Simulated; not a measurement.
Input file for the program:

Input:
```yaml
crystal:
  lattice:
    - [5.423146028, 0.0, 0.0]
    - [-2.711573014, 4.6965822287, 0.0]
    - [0.0, 0.0, 4.3984000647]
  atoms:
    - { symbol: La, position: [0.0, 0.0, 0.0] }
    - { symbol: Pt, position: [0.3333333333, 0.6666666667, 0.0] }
    - { symbol: Pt, position: [0.6666666667, 0.3333333333, 0.0] }
    - { symbol: Pt, position: [0.5, 0.0, 0.5] }
    - { symbol: Pt, position: [0.5, 0.5, 0.5] }
    - { symbol: Pt, position: [0.0, 0.5, 0.5] }
kpoints:
  mp_grid: { grid: [9, 9, 9] }
hamiltonian:
  xc: r2scan
  pseudopotentials: { kind: paw }
scf:
  occupations: { method: gaussian, width: 0.1 }
relax:
  f_tol: 0.01
  max_steps: 60
  cell: { stress_tol: 0.015 }
output: { eigenvalues: true }
```

Output (shortened):

```
Pseudopotential: La, paw, valence charge 11
Pseudopotential: Pt, paw, valence charge 18
Functional definition: r2SCAN
Crystal: 6 atoms, lattice volume = 112.028 Å³
Basis set: ecut = 500 eV, 2837 PW (Γ), exchange–correlation on 160×160×144 points (64 copies of the dense FFT grid, shifted against one another)
Bands: 61, of which v1, the nominal top of the filled ones, is band 51 counted from 1 (50 counted from 0)
Symmetry: 24 space group operations
Space group: P6/mmm (ITA 191), of the structure as read, at distance tolerance 4.8e-5 Å
k-points: 60 of 729
SCF iter   1: F=—  HF=-68953.632869 eV  |F-HF|=—  |Δ(HF+E_count)|=         —  Δρ=1.81e-2  dr2=6.57e-1  dr2_τ=1.06e-1  ethr=1.77e-3  ⟨swp⟩=5.0  Hψ=11972  notcnv=0
preconditioner: auto → Kerker (q_TF=auto, 2.682 Å⁻¹)
SCF iter   2: F=—  HF=-68953.620918 eV  |F-HF|=—  |Δ(HF+E_count)|=   1.20e-2  Δρ=6.96e-3  dr2=1.30e-1  dr2_τ=1.02e-2  ethr=6.51e-4  ⟨swp⟩=2.6  Hψ=5550  notcnv=0  defer=287
SCF iter   3: F=—  HF=-68953.609481 eV  |F-HF|=—  |Δ(HF+E_count)|=   1.14e-2  Δρ=2.53e-3  dr2=1.48e-2  dr2_τ=4.18e-4  ethr=1.29e-4  ⟨swp⟩=3.0  Hψ=4965  notcnv=0  defer=287
SCF iter   4: F=—  HF=-68953.608624 eV  |F-HF|=—  |Δ(HF+E_count)|=   8.57e-4  Δρ=9.81e-4  dr2=2.08e-3  dr2_τ=2.17e-4  ethr=1.46e-5  ⟨swp⟩=2.8  Hψ=5389  notcnv=0  defer=282
SCF iter   5: F=—  HF=-68953.608428 eV  |F-HF|=—  |Δ(HF+E_count)|=   1.96e-4  Δρ=4.49e-4  dr2=4.24e-4  dr2_τ=5.04e-5  ethr=2.06e-6  ⟨swp⟩=2.0  Hψ=5122  notcnv=0  defer=279
SCF iter   6: F=—  HF=-68953.608398 eV  |F-HF|=—  |Δ(HF+E_count)|=   3.00e-5  Δρ=1.44e-4  dr2=2.45e-5  dr2_τ=3.33e-6  ethr=4.20e-7  ⟨swp⟩=2.0  Hψ=5412  notcnv=0  defer=278
SCF iter   7: F=—  HF=-68953.608411 eV  |F-HF|=—  |Δ(HF+E_count)|=   1.30e-5  Δρ=5.20e-5  dr2=5.74e-6  dr2_τ=3.00e-7  ethr=2.42e-8  ⟨swp⟩=2.0  Hψ=6085  notcnv=0  defer=278
SCF iter   8: F=—  HF=-68953.608412 eV  |F-HF|=—  |Δ(HF+E_count)|=   8.02e-7  Δρ=2.02e-5  dr2=1.50e-6  dr2_τ=7.13e-8  ethr=5.69e-9  ⟨swp⟩=2.0  Hψ=5182  notcnv=0  defer=278
SCF iter   9: F=-68953.608411 eV  HF=-68953.608411 eV  |F-HF|=3.38e-8  |Δ(HF+E_count)|=   2.27e-7  Δρ=6.13e-6  dr2=9.47e-8  dr2_τ=1.53e-9  ethr=9.90e-11  ⟨swp⟩=9.2  Hψ=17369  notcnv=0
SCF 1 converged in 9 iterations: F = -68953.608411 eV  dr2 = 9.47e-8
relax step   1: F+E_penalty+E_count = -68953.60841124 eV  Δ(F+E_penalty+E_count) = +0.000e0 eV  max|allowed force component| = 3.624e-17 eV/Å  Δτ_max = 0.0000 Å  P = +0.051 GPa  Ω = 112.028 Å³  (9 SCF iters, dr2 threshold 1.00e-7 eV, accepted)
Crystal: 6 atoms, lattice volume = 112.061 Å³
Basis set: ecut = 500 eV, 2813 PW (Γ), exchange–correlation on 160×160×144 points (64 copies of the dense FFT grid, shifted against one another)
iter 1 solved again at ethr=6.24e-8 eV; its pass at ethr=3.10e-3 eV (dr2=6.30e-5 eV) is discarded
SCF iter   1: F=—  HF=-68953.607522 eV  |F-HF|=—  |Δ(HF+E_count)|=         —  Δρ=2.53e-4  dr2=3.21e-5  dr2_τ=1.19e-3  ethr=6.24e-8  ⟨swp⟩=3.0  Hψ=16497  notcnv=0
preconditioner: auto → Kerker (q_TF=auto, 2.681 Å⁻¹)
SCF iter   2: F=—  HF=-68953.608457 eV  |F-HF|=—  |Δ(HF+E_count)|=   9.35e-4  Δρ=1.47e-4  dr2=1.59e-5  dr2_τ=9.05e-7  ethr=3.18e-8  ⟨swp⟩=2.0  Hψ=6704  notcnv=0
SCF iter   3: F=—  HF=-68953.608458 eV  |F-HF|=—  |Δ(HF+E_count)|=   8.77e-7  Δρ=6.75e-5  dr2=4.21e-6  dr2_τ=3.27e-7  ethr=1.58e-8  ⟨swp⟩=1.4  Hψ=3761  notcnv=0
SCF iter   4: F=—  HF=-68953.608458 eV  |F-HF|=—  |Δ(HF+E_count)|=   7.13e-7  Δρ=1.99e-5  dr2=9.77e-7  dr2_τ=1.51e-7  ethr=4.17e-9  ⟨swp⟩=2.0  Hψ=5478  notcnv=0
SCF iter   5: F=-68953.608458 eV  HF=-68953.608458 eV  |F-HF|=3.10e-8  |Δ(HF+E_count)|=   3.95e-8  Δρ=1.01e-5  dr2=1.63e-7  dr2_τ=5.50e-9  ethr=2.05e-10  ⟨swp⟩=3.0  Hψ=14108  notcnv=0
SCF 2 converged in 5 iterations: F = -68953.608458 eV  dr2 = 1.63e-7
relax step   2: F+E_penalty+E_count = -68953.60845820 eV  Δ(F+E_penalty+E_count) = -4.696e-5 eV  max|allowed force component| = 1.850e-17 eV/Å  Δτ_max = 0.0000 Å  P = -0.052 GPa  Ω = 112.061 Å³  energy of the carried Pulay correction = -1.355e-5 eV  (5 SCF …
Crystal: 6 atoms, lattice volume = 112.040 Å³
iter 1 solved again at ethr=1.01e-8 eV; its pass at ethr=3.10e-3 eV (dr2=1.02e-5 eV) is discarded
SCF iter   1: F=—  HF=-68953.608373 eV  |F-HF|=—  |Δ(HF+E_count)|=         —  Δρ=1.10e-4  dr2=4.63e-6  dr2_τ=2.17e-4  ethr=1.01e-8  ⟨swp⟩=3.0  Hψ=16180  notcnv=0
preconditioner: auto → Kerker (q_TF=auto, 2.682 Å⁻¹)
SCF iter   2: F=—  HF=-68953.608545 eV  |F-HF|=—  |Δ(HF+E_count)|=   1.73e-4  Δρ=6.42e-5  dr2=2.27e-6  dr2_τ=1.92e-7  ethr=4.58e-9  ⟨swp⟩=2.0  Hψ=6706  notcnv=0
SCF iter   3: F=—  HF=-68953.608545 eV  |F-HF|=—  |Δ(HF+E_count)|=   2.23e-7  Δρ=2.96e-5  dr2=5.28e-7  dr2_τ=5.91e-8  ethr=2.25e-9  ⟨swp⟩=1.7  Hψ=4115  notcnv=0
SCF iter   4: F=-68953.608546 eV  HF=-68953.608546 eV  |F-HF|=7.81e-8  |Δ(HF+E_count)|=   1.63e-7  Δρ=7.88e-6  dr2=1.23e-7  dr2_τ=2.15e-8  ethr=1.29e-10  ⟨swp⟩=3.0  Hψ=14671  notcnv=0
SCF 3 converged in 4 iterations: F = -68953.608546 eV  dr2 = 1.23e-7
relax step   3: F+E_penalty+E_count = -68953.60854556 eV  Δ(F+E_penalty+E_count) = -8.736e-5 eV  max|allowed force component| = 3.701e-17 eV/Å  Δτ_max = 0.0000 Å  P = +0.004 GPa  Ω = 112.040 Å³  energy of the carried Pulay correction = -5.299e-6 eV  (4 SCF …
Crystal: 6 atoms, lattice volume = 112.040 Å³
iter 1 solved again at ethr=3.75e-8 eV; its pass at ethr=3.10e-3 eV (dr2=3.79e-5 eV) is discarded
SCF iter   1: F=—  HF=-68953.608553 eV  |F-HF|=—  |Δ(HF+E_count)|=         —  Δρ=8.39e-6  dr2=1.24e-7  dr2_τ=3.56e-8  ethr=3.75e-8  ⟨swp⟩=3.8  Hψ=22547  notcnv=0
preconditioner: auto → Kerker (q_TF=auto, 2.682 Å⁻¹)
SCF iter   2: F=—  HF=-68953.608558 eV  |F-HF|=—  |Δ(HF+E_count)|=   4.96e-6  Δρ=4.09e-6  dr2=2.10e-8  dr2_τ=4.33e-9  ethr=1.23e-10  ⟨swp⟩=2.0  Hψ=6589  notcnv=0
SCF iter   3: F=—  HF=-68953.608558 eV  |F-HF|=—  |Δ(HF+E_count)|=   4.74e-9  Δρ=2.38e-6  dr2=9.50e-9  dr2_τ=4.18e-10  ethr=2.08e-11  ⟨swp⟩=1.1  Hψ=3684  notcnv=0
SCF iter   4: F=—  HF=-68953.608558 eV  |F-HF|=—  |Δ(HF+E_count)|=   2.56e-9  Δρ=5.09e-7  dr2=4.27e-10  dr2_τ=4.85e-11  ethr=9.40e-12  ⟨swp⟩=2.0  Hψ=5454  notcnv=0
SCF iter   5: F=—  HF=-68953.608558 eV  |F-HF|=—  |Δ(HF+E_count)|=  2.91e-11  Δρ=2.43e-7  dr2=9.65e-11  dr2_τ=5.29e-12  ethr=1.00e-12  ⟨swp⟩=1.3  Hψ=3677  notcnv=0
SCF iter   6: F=—  HF=-68953.608558 eV  |F-HF|=—  |Δ(HF+E_count)|=    0.00e0  Δρ=7.88e-8  dr2=1.45e-11  dr2_τ=5.42e-13  ethr=1.00e-12  ⟨swp⟩=1.0  Hψ=3660  notcnv=0
SCF iter   7: F=-68953.608558 eV  HF=-68953.608558 eV  |F-HF|=4.37e-11  |Δ(HF+E_count)|=  1.46e-11  Δρ=2.67e-8  dr2=1.76e-12  dr2_τ=6.60e-14  ethr=1.00e-12  ⟨swp⟩=5.0  Hψ=15172  notcnv=0
SCF 4 converged in 7 iterations: F = -68953.608558 eV  dr2 = 1.76e-12
relax step   4: F+E_penalty+E_count = -68953.60855767 eV  Δ(F+E_penalty+E_count) = -1.210e-5 eV  max|allowed force component| = 2.236e-17 eV/Å  Δτ_max = 0.0000 Å  P = +0.004 GPa  Ω = 112.040 Å³  stress off target by 3.80e-3 GPa  SCF on the basis re-selected …
basis re-selected at this cell: Δ(F+E_penalty+E_count) = -1.210e-5 eV, ΔP =  0.000 GPa vs the last step
the relaxation is at rest under the 24 symmetry operations that the run kept from its start: a minimum is not shown …
SCF converged after 7 iterations
Free energy (F): -68953.608558 eV
Harris-Foulkes:  -68953.608558 eV  (|F-HF|=4.37e-11)
Internal energy: -68953.586283 eV  (E = F + TS)
E sigma→0 (E₀):  -68953.597420 eV
Entropy (-TS):   -0.022275 eV (-3.712 meV/atom)
Fermi energy:    19.050122 eV
--- Per-component energies (eV) ---
  E_band       = -1056.745156
  E_kinetic    = 3385.670071
  E_local      = -10527.012183  (includes V_loc(G=0)·N_el)
  E_nonlocal   = 1102.464921
  E_hartree    = 4137.144673
  E_xc         = -1386.136347
  E_vxc        = -1854.041835  (∫ρ·V_xc dr)
  E_paw        = -52838.525669  (= ΣΔE_a)
  E_vpaw       = -1555.289683  (= ΣTr[D̂ρ^β])
  E_aug_tail   = 0.000738  (compensation charges beyond the density's cutoff)
  E_vtau       = 117.173364  (kinetic-family band-sum trace: ∫τ·v_τ [+ j·A + Jᵃ·Aᵃ] dr)
  E_ewald      = -12826.103527
  E_core_change = -1.088960  (= ΣΔE_core)
  E_smearing   = -0.022275  (= −TS)
  E_closure    = 0.000000  (closes the sum)
  Σ components = -68953.608558   (vs F -68953.608558, Δ=0.00e0)
  [band-id]    e_kinetic+e_local+e_nonlocal+2·e_hartree+e_vxc+e_vpaw+e_augmentation_tail+e_vtau = -1056.745262   (vs E_band -1056.745156, Δ=-1.05e-4)
--- Forces (eV/Å), atoms counted from 1 ---
  atom   1  La     0.00000000     0.00000000     0.00000000
  atom   2  Pt     0.00000000     0.00000000     0.00000000
  atom   3  Pt     0.00000000     0.00000000     0.00000000
  atom   4  Pt     0.00000000     0.00000000     0.00000000
  atom   5  Pt     0.00000000     0.00000000     0.00000000
  atom   6  Pt     0.00000000     0.00000000     0.00000000
  max |Σ_I F_I| component: 9.25e-18 eV/Å
--- Stress (GPa, compression-positive) ---
        0.003795       0.000000       0.000000
        0.000000       0.003795       0.000000
        0.000000       0.000000       0.003666
  P = ⅓ Tr σ = 0.0038 GPa (0.038 kbar)
--- Band table (eV; the first three rows and the last of 60) ---
  k-point 0: bands = ["-81.4734", "-81.4451", "-81.4451", "-81.1578", "-81.1565", "-35.4760", "-35.3318", "-35.1667", "-35.1667", "-35.0639", "-35.0639", "-34.9830", "-34.8986", "-34.8986", "-34.8074", "-34.7672", "-34.7280", "-34.7280", "-34.6640", …
  k-point 1: bands = ["-81.4732", "-81.4451", "-81.4451", "-81.1580", "-81.1565", "-35.4875", "-35.3161", "-35.1650", "-35.1650", "-35.0724", "-35.0724", "-34.9709", "-34.8984", "-34.8984", "-34.8074", "-34.7839", "-34.7193", "-34.7193", "-34.6660", …
  k-point 2: bands = ["-81.4727", "-81.4451", "-81.4451", "-81.1585", "-81.1565", "-35.5145", "-35.2711", "-35.1606", "-35.1606", "-35.0922", "-35.0922", "-34.9423", "-34.8980", "-34.8980", "-34.8314", "-34.8074", "-34.6987", "-34.6987", "-34.6712", …
  k-point 59: bands = ["-81.4585", "-81.4585", "-81.4451", "-81.1580", "-81.1580", "-35.3538", "-35.3538", "-35.1255", "-35.1220", "-35.1220", "-35.0772", "-34.9736", "-34.9259", "-34.9259", "-34.8713", "-34.8713", "-34.6767", "-34.6739", "-34.6739", …
--- Relaxed structure (3 steps of the walk, 3 accepted, 1 SCFs on fresh bases) ---
  F+E_penalty+E_count = -68953.60855767 eV   max|allowed force component| = 2.236e-17 eV/Å   (the final SCF, on the basis selected at the relaxed cell)
  cell:  # Å, volume = 112.0404 Å³
    - [5.42033355124323, 0.0, 0.0]
    - [-2.710166775621615, 4.694146552361759, 0.0]
    - [0.0, 0.0, 4.403437440964791]
  atoms:
    - { symbol: La, position: [0.0, 0.0, 0.0] }
    - { symbol: Pt, position: [0.3333333333333333, 0.6666666666666667, 0.0] }
    - { symbol: Pt, position: [0.6666666666666667, 0.3333333333333333, 0.0] }
    - { symbol: Pt, position: [0.5, 0.0, 0.49999999999999994] }
    - { symbol: Pt, position: [0.5, 0.5, 0.49999999999999994] }
    - { symbol: Pt, position: [0.0, 0.5, 0.49999999999999994] }
```

Cost: around 3 core-minutes (rough) on shared cores.

The workflow started from a Materials Project entry (that database holds measured and hypothetical structures alike); the Crystallography Open Database files this formula in space group No. 191, but the cells were not matched. Whether it is the stable phase at ambient conditions was not checked. The r²SCAN relaxation kept the symmetry of its start; its stability against distortions is not shown here. The run is not spin-polarised. Scalar-relativistic: spin–orbit coupling is off unless named, which matters more the heavier the elements.

Potentials: the later of the program's two PAW sets.

The program is a plane-wave DFT code.
